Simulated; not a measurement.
Ta$_{2}$N:
```
CELL_PARAMETERS angstrom
      5.29133     0.00000     0.00000
     -2.64567     4.58243     0.00000
      0.00000     0.00000     4.93092
ATOMIC_POSITIONS crystal
  Ta 0.66699 0.66699 0.75315
  Ta 0.33301 0.33301 0.24685
  Ta 0.33301 0.00000 0.75315
  Ta 0.66699 0.00000 0.24685
  Ta 0.00000 0.33301 0.75315
  Ta 0.00000 0.66699 0.24685
  N  0.66667 0.33333 0.50000
  N  0.33333 0.66667 0.50000
  N  0.00000 0.00000 0.00000
```

Relaxed with r²SCAN. Special points in fractions of this cell's reciprocal vectors: Γ (0.000, 0.000, 0.000); M (0.500, 0.000, 0.000); K (0.333, 0.333, 0.000); A (0.000, 0.000, 0.500); L (0.500, 0.000, 0.500); H (0.333, 0.333, 0.500); H2 (0.333, 0.333, -0.500).

**Question.** List the band energies nearest the Fermi level at these points for DFT-r²SCAN with PAW potentials.

**Answer.** In eV from the Fermi level; about four levels below and three above (degenerate sets whole), none deeper than 8.9 eV; points with the same levels are listed once.

| k | below | above |
|---|---|---|
| Γ | -0.54 -0.54 -0.47 -0.03 -0.03 | 0.81 0.81 1.79 1.79 |
| M | -2.59 -2.32 -2.10 -1.58 | 0.34 0.60 1.01 |
| K | -3.15 -3.15 -2.00 -2.00 -1.78 | 0.76 0.76 1.20 |
| A | -1.90 -1.90 -1.51 -1.51 -0.97 | 0.64 0.64 0.96 |
| L | -1.39 -1.29 -0.87 -0.21 | 0.15 0.20 0.63 |
| H | -1.58 -1.58 -0.57 -0.57 | 0.74 0.93 1.36 1.36 |

Space group P-31m. The first step of the workflow began from a Materials Project structure, measured or hypothetical; the Crystallography Open Database copy checked does not list it. Its standing as an ambient phase is unchecked. The r²SCAN relaxation kept the symmetry of its start; whether a distortion lowers the energy is not shown. The run is not spin-polarised. With an odd number of electrons in the cell and no spin polarisation, the count alone makes it a metal. Spin–orbit coupling is left out wherever it is not named.

Potentials: the earlier of the program's two PAW sets. The files were generated under PBE; for other functionals the program regenerates the frozen cores, and for LDA and PBEsol the local potential too.
